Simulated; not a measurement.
The relaxation started from an entry of Materials Project.

The end point of a relaxation of GaPt. Space group P2₁3 (No. 198), AFLOW prototype AB_cP8_198_a_a (B20, as in FeSi). Method: PBEsol (plane waves to 420 eV, PAW, scalar-relativistic).

```cif
data_Ga4Pt4
_chemical_formula_sum 'Ga4 Pt4'
_space_group_name_H-M_alt 'P 1'
_space_group_IT_number 1
_cell_length_a 4.90275
_cell_length_b 4.90275
_cell_length_c 4.90275
_cell_angle_alpha 90.000
_cell_angle_beta 90.000
_cell_angle_gamma 90.000
loop_
_space_group_symop_operation_xyz
  'x, y, z'
loop_
_atom_site_label
_atom_site_type_symbol
_atom_site_fract_x
_atom_site_fract_y
_atom_site_fract_z
_atom_site_occupancy
Ga1 Ga 0.09322 0.09322 0.09322 1
Ga2 Ga 0.40678 0.90678 0.59322 1
Ga3 Ga 0.59322 0.40678 0.90678 1
Ga4 Ga 0.90678 0.59322 0.40678 1
Pt1 Pt 0.39791 0.39791 0.39791 1
Pt2 Pt 0.10209 0.60209 0.89791 1
Pt3 Pt 0.89791 0.10209 0.60209 1
Pt4 Pt 0.60209 0.89791 0.10209 1
```

```yaml
volume_per_atom: 14.73 Å³
band_gap: no gap (metallic)
Density of states at the Fermi level: about 0.26 states/eV/atom (0.05 eV Fermi–Dirac broadening, 10×10×10 k-mesh)
shortest_distances: Ga–Pt 2.59 Å; Pt–Pt 3.02 Å; Ga–Ga 3.03 Å
k-mesh: 10×10×10
```

Band energies at high-symmetry points (eV from the Fermi level; labels of this space group; no spin-orbit coupling), from −5 eV up to 4.7 eV:

```
point                                                                                                                                               energies
-----  -----------------------------------------------------------------------------------------------------------------------------------------------------
Γ      -4.80 -4.80 -4.80 -4.75 -4.14 -4.14 -4.14 -4.06 -4.06 -3.01 -3.01 -3.01 -1.92 -1.92 -1.48 -1.48 -1.48 -0.20 -0.20 -0.20 3.26 3.26 3.26 4.49 4.49 4.62
X      -4.88 -4.88 -4.73 -4.73 -4.51 -4.51 -3.94 -3.94 -3.41 -3.41 -3.13 -3.13 -2.56 -2.56 -2.25 -2.25 -1.47 -1.47 -0.68 -0.68 1.31 1.31 1.99 1.99 4.39 4.39
M                    -4.77 -4.77 -4.42 -4.42 -3.70 -3.70 -3.53 -3.53 -2.98 -2.98 -2.98 -2.98 -2.36 -2.36 -2.06 -2.06 0.35 0.35 0.83 0.83 2.56 2.56 2.74 2.74
R                                    -4.58 -4.58 -4.58 -4.58 -4.28 -4.28 -4.28 -4.28 -2.53 -2.53 -2.53 -2.53 -2.28 -2.28 -2.28 -2.28 -0.84 -0.84 -0.84 -0.84
X1     -4.88 -4.88 -4.73 -4.73 -4.51 -4.51 -3.94 -3.94 -3.41 -3.41 -3.13 -3.13 -2.56 -2.56 -2.25 -2.25 -1.47 -1.47 -0.68 -0.68 1.31 1.31 1.99 1.99 4.39 4.39
```

No spin polarisation in the result.

The run could not lose the symmetry of its start; a randomly shaken copy of 8 atoms returns to this structure.
